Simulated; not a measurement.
**Which starts lead to the lowest LuZrO3 cell?**

All numbers below come from DFT PBE, scalar-relativistic, plane waves, PAW. Each cell gets a short relaxation within its symmetry: 420 eV, a coarse mesh through Γ, smearing of 0.15 eV, at most 16 steps to 0.08 eV/Å and 0.8 GPa. No spin polarisation. Energies are free energies per atom, good to about 0.1 eV/atom between metallic cells, end volumes are rough, and groups of ends are read at 0.1 Å.

The candidates are structure types from databases with the species swapped, cells proposed by chemical analogy and random cells on Wyckoff sites, with guessed sizes.

| # | made from | sites | V start (Å³/atom) |
| --- | --- | --- | --- |
| 1 | random sites (Fm-3m) | Lu 4a, 4b; Zr 8c; O 24e | 15.3 |
| 2 | random sites (Pm-3m) | Lu 1a; Zr 1b; O 3d | 13.9 |
| 3 | SmGa3Pd cell (I-4m2) | Lu 2a; Zr 2d; O 4e, 2c | 12.8 |
| 4 | random sites (Amm2) | Lu 2a; Zr 2a; O 4c, 2b | 13.7 |
| 5 | BaMnO3 cell (P6_3/mmc) | Lu 2d; Zr 2a; O 6h | 11.9 |
| 6 | BaHfS3 cell (P1) | Lu 1a; Zr 1a; O 1a, 1a, 1a | 13.4 |
| 7 | random sites (P6/mmm) | Lu 1b; Zr 1a; O 3f | 13.2 |
| 8 | random sites (P4/mmm) | Lu 1a; Zr 1b; O 2e, 1d | 15.1 |
| 9 | random sites (P6mm) | Lu 1a; Zr 1a; O 3c | 15.8 |
| 10 | proposed by analogy (P6_3/mmc) | Lu 2a; Zr 2c; O 4f, 2b | 12.9 |
| 11 | proposed by analogy (R-3) | Lu 6c; Zr 6c; O 18f | 12.9 |
| 12 | random sites (P3m1) | Lu 1a; Zr 1b; O 1c, 1c, 1c | 13.2 |
| 13 | KAgBr3 cell (Cm) | Lu 2a; Zr 2a; O 4b, 2a | 13.0 |
| 14 | random sites (Pmm2) | Lu 1b; Zr 1c; O 2e, 1d | 13.5 |
| 15 | proposed by analogy (Pmm2) | Lu 1a; Zr 1d; O 1b, 1b, 1c | 12.9 |
| 16 | TiPbO3 cell (Pmmm) | Lu 1h; Zr 1a; O 1g, 1f, 1d | 12.2 |
| 17 | random sites (C2/m) | Lu 2b; Zr 2c; O 4e, 2a | 16.3 |
| 18 | random sites (Cmm2) | Lu 2b; Zr 2a; O 4d, 2b | 15.5 |
| 19 | TlZnF3 cell (P4mm) | Lu 1b; Zr 1a; O 2c, 1a | 11.6 |
| 20 | random sites (P4mm) | Lu 1b; Zr 1a; O 1a, 2c | 16.1 |
| 21 | BaTiO3 cell (P4mm) | Lu 1a; Zr 1b; O 1b, 2c | 11.1 |
| 22 | random sites (P6/mmm) | Lu 1a; Zr 1b; O 3g | 15.5 |
| 23 | BaTiO3 cell (Amm2) | Lu 2a; Zr 2b; O 2a, 4e | 11.1 |
| 24 | NaTcO3 cell (Pm-3m) | Lu 1b; Zr 1a; O 3c | 11.6 |
| 25 | random sites (Cm) | Lu 2a; Zr 2a; O 4b, 2a | 15.2 |
| 26 | BaVS3 cell (Cmcm) | Lu 4c; Zr 4a; O 4c, 8g | 12.1 |
| 27 | BaSnO3 cell (Pm-3m) | Lu 1b; Zr 1a; O 3d | 11.0 |
| 28 | NaIrO3 cell (Cmcm) | Lu 4b; Zr 4c; O 4c, 8f | 12.2 |
| 29 | random sites (P6_3mc) | Lu 2b; Zr 2a; O 6c | 15.9 |
| 30 | random sites (Amm2) | Lu 2a; Zr 2b; O 4d, 2b | 13.0 |
| 31 | random sites (Immm) | Lu 2c; Zr 2b; O 4j, 2a | 13.0 |
| 32 | proposed by analogy (P3m1) | Lu 1b; Zr 1c; O 1c, 1b, 1a | 12.9 |
| 33 | proposed by analogy (R3c) | Lu 6a; Zr 6a; O 18b | 12.9 |

Question: What does the screen give?

Answer: The lowest end has space group P6_3/mmc (No. 194) and 14.0 Å³/atom; only candidate 10 reaches it. The lowest start before relaxing, candidate 33, ends close behind. 2 other ends lie within 0.1 eV/atom of it, so the top isn't resolved yet.

| # | E start (eV/atom) | E end (eV/atom) | end group | V end (Å³/atom) | finished | same end as |
| --- | --- | --- | --- | --- | --- | --- |
| 10 | 0.18 | 0.00 | P6_3/mmc | 14.0 | yes | - |
| 11 | 0.14 | 0.06 | R-3 | 13.5 | yes | - |
| 33 | 0.14 | 0.07 | R3c | 13.4 | yes | - |
| 28 | 0.71 | 0.10 | Cmcm | 12.2 | yes | - |
| 32 | 0.15 | 0.13 | P3m1 | 12.6 | yes | - |
| 15 | 0.24 | 0.13 | Pmm2 | 13.8 | yes | - |
| 25 | 3.00 | 0.18 | Cm | 14.1 | stopped early | - |
| 20 | 0.89 | 0.18 | P4mm | 14.1 | yes | - |
| 14 | 2.61 | 0.22 | Pmm2 | 13.8 | stopped early | - |
| 13 | 0.62 | 0.23 | Cm | 15.1 | stopped early | - |
| 6 | 0.59 | 0.23 | Cm | 14.9 | yes | 13 |
| 19 | 0.87 | 0.24 | P4mm | 14.7 | yes | - |
| 21 | 1.09 | 0.24 | P4mm | 14.7 | yes | 19 |
| 30 | 1.46 | 0.29 | Amm2 | 14.2 | yes | - |
| 23 | 1.09 | 0.34 | Amm2 | 14.9 | yes | - |
| 12 | 1.44 | 0.38 | P3m1 | 15.4 | yes | - |
| 3 | 2.03 | 0.58 | I-4m2 | 12.0 | yes | - |
| 27 | 1.09 | 0.58 | Pm-3m | 14.0 | yes | - |
| 31 | 3.40 | 0.66 | Immm | 19.0 | yes | - |
| 26 | 1.40 | 0.77 | Cmcm | 14.9 | yes | - |
| 18 | 3.33 | 0.80 | Cmm2 | 13.8 | stopped early | - |
| 5 | 2.43 | 0.86 | P6_3/mmc | 13.9 | yes | - |
| 1 | 2.40 | 1.19 | Pm-3m | 14.5 | yes | - |
| 29 | 3.45 | 1.19 | P6_3/mmc | 13.8 | yes | - |
| 2 | 1.22 | 1.21 | Pm-3m | 14.5 | yes | 1 |
| 16 | 1.50 | 1.21 | Pm-3m | 14.5 | yes | 1 |
| 24 | 1.60 | 1.21 | Pm-3m | 14.5 | yes | 1 |
| 4 | 3.68 | 1.49 | Amm2 | 17.9 | stopped early | - |
| 17 | 4.96 | 1.99 | C2/m | 14.2 | stopped early | - |
| 9 | 3.88 | 2.51 | P6mm | 16.8 | yes | - |
| 7 | 3.74 | 2.59 | P6/mmm | 20.7 | yes | - |
| 22 | 5.07 | 2.61 | P6/mmm | 21.5 | yes | 7 |
| 8 | 3.68 | 2.85 | P4/mmm | 22.6 | yes | - |

Energies count from the lowest end; groups are read at 0.1 Å. Cells stopped early, at the step cap or the time limit, are upper bounds. Ends are matched loosely, so a merged end can be a slightly distorted copy, and ends listed apart can be strained forms of one structure.

The runs shown took about 17 CPU minutes on Intel(R) Xeon(R) 6975P-C (Granite Rapids), a shared host. Some types were kept out of the candidates beforehand, so the set may lack a known form.
